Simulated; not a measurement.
Data:

Ir:
```
CELL_PARAMETERS angstrom
     -1.53783     1.53783     1.53783
      1.53783    -1.53783     1.53783
      1.53783     1.53783    -1.53783
ATOMIC_POSITIONS crystal
  Ir 0.00000 0.00000 0.00000
```

This is the PBEsol-relaxed structure.

**Question.** All from the unnamed program at the PBEsol level (PAW), unless another level is named. Estimate the density of states at the Fermi level.

**Answer.** 3.4 states/eV per atom (mean over ±0.08 eV).

**Question.** What about the gap with spin–orbit coupling?

**Answer.** none (metallic).

Space group Im-3m (bcc (W type)). The start of the workflow was typed in or built on a structure type; neither database checked (COD, Materials Project) lists it. It is not the phase usual at ambient conditions (space group No. 225). The PBEsol relaxation kept the symmetry of its start. At this level the phase is mechanically unstable. No spin polarisation was allowed. Scalar-relativistic: spin–orbit coupling is off unless named, which matters more the heavier the elements.

Potentials: the earlier of the program's two PAW sets. The files were generated under PBE; for other functionals the program regenerates the frozen cores, and for LDA and PBEsol the local potential too.
